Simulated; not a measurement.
**Two-dimensional TaAs4Si2, first-principles data**

TaAs4Si2:
```yaml
crystal:
  lattice:
    - [3.65925, 0.00000, 0.00000]
    - [-1.82962, 3.16900, 0.00000]
    - [0.00000, 0.00000, 46.00000]
  atoms:
    - { symbol: As, position: [0.33333, 0.66667, 0.39330] }
    - { symbol: Si, position: [0.66667, 0.33333, 0.41638] }
    - { symbol: As, position: [0.66667, 0.33333, 0.46686] }
    - { symbol: Ta, position: [0.00000, 0.00000, 0.50000] }
    - { symbol: As, position: [0.66667, 0.33333, 0.53314] }
    - { symbol: Si, position: [0.66667, 0.33333, 0.58362] }
    - { symbol: As, position: [0.33333, 0.66667, 0.60670] }
```
The run is spin-polarised; directions of the spins, atom by atom: 0 0 0 ↑ 0 0 0.
Free-standing layer in the xy plane with vacuum along z and no interaction between images.

Method: DFT-r²SCAN+D4 with PAW potentials. Lattice and atoms are relaxed at this level; other levels are named.

**Structure**

```yaml
In-plane lattice: a = 3.659 Å
distance_between_the_outermost_nuclei: 9.82 Å
```

**Electronic structure**

```yaml
electronic_character: metallic
work_function: 4.95 eV
```

**Magnetism**

```yaml
magnetic_order: ferromagnetic
net_moment: 0.11 μB per atom
```

Space group P-6m2 (MA2Z4 (prismatic core, outer Z over the empty site)-type). The layer was typed in or built on a layer type; whether it exists free-standing was not checked. The r²SCAN+D4 relaxation kept the symmetry of its start; its stability against distortions is not shown here. The final state is ferromagnetic, the only order run, not a proven ground state. The cell computed holds one magnetic atom, so no antiferromagnetic order was within reach. Other orbital occupations within this spin state were not tried. Scalar-relativistic: spin–orbit coupling is off unless named, which matters more the heavier the elements.

Potentials: the later of the program's two PAW sets.
